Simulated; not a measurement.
BeTe in space group P6_222 (No. 180; Be on 3d, Te on 3c) under volume change, PBE (plane waves, PAW), shape and atoms relaxed at each volume.

```tsv
V (Å³/atom)	E − E(relaxed) (meV/atom)	P (GPa)	gap on the k-mesh (eV)
19.048	38.1	7.01	1.26
19.676	16.0	4.31	1.32
20.304	3.8	1.99	1.37
20.932	0.0	0.00	1.41
21.560	3.4	-1.71	1.45
22.188	13.1	-3.18	1.49
22.816	28.1	-4.44	1.52
```

Question: What does a third-order Birch–Murnaghan fit give for V₀, B₀ and B′?

Answer: V₀ = 20.93 Å³/atom, B₀ = 61.3 GPa, B′ = 4.1.

Question: How does the gap respond to pressure near equilibrium?

Answer: dE_g/d ln V ≈ 1.4 eV, so dE_g/dP = −(dE_g/d ln V)/B₀ ≈ -23 meV/GPa (for the gap sampled on this mesh).

The cell is a constructed one: a structure type filled with these elements; neither database checked (COD, Materials Project) lists it. COD files the formula under space group No. 216, so this cell is another polymorph or a model. Its standing as an ambient phase is unchecked. The cell was relaxed with PBE under the symmetry of its start; whether a distortion lowers the energy is not shown. Scalar-relativistic: spin–orbit coupling is off unless named, which matters more the heavier the elements.

Potentials: the later of the program's two PAW sets.
